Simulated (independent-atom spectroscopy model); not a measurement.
Microprobe k-ratios of BaLaMgTaO₆

Material: BaLaMgTaO₆, density 7.151 g/cm³ (from a DFT-relaxed cell). Simulated microprobe data: single-scattering Monte Carlo (8000 tracks, Dirac elastic cross sections, Joy-Luo stopping), k-ratios against notional pure-element standards, absorption on the way out, no fluorescence or Coster-Kronig feeding. H to Be give no line. Absorption of lines under 1 keV comes from tables that are poor there, so their k-ratios are uncertain by tens of per cent; lines near an edge of the matrix are ill-defined too.

Beam 20 keV at normal incidence, take-off angle 40°.

| line | mass share (%) | k-ratio | k / mass fraction | escaping fraction | mean depth (nm) |
| --- | --- | --- | --- | --- | --- |
| Ba Lα | 23.8 | 0.212 | 0.89 | 0.86 | 360 |
| La Lα | 24.1 | 0.217 | 0.90 | 0.87 | 350 |
| Mg Kα | 4.2 | 0.0168 | 0.40 | 0.26 | 420 |
| Ta Lα | 31.3 | 0.270 | 0.86 | 0.94 | 290 |
| O Kα | 16.6 | 0.0875 | 0.53 | 0.21 | 440 |

Run: 0.77 s of CPU time on 1 thread of Intel(R) Xeon(R) Processor @ 2.60GHz (shared host), peak memory 0.87 GiB. The time includes the standards where they had not yet been cached.
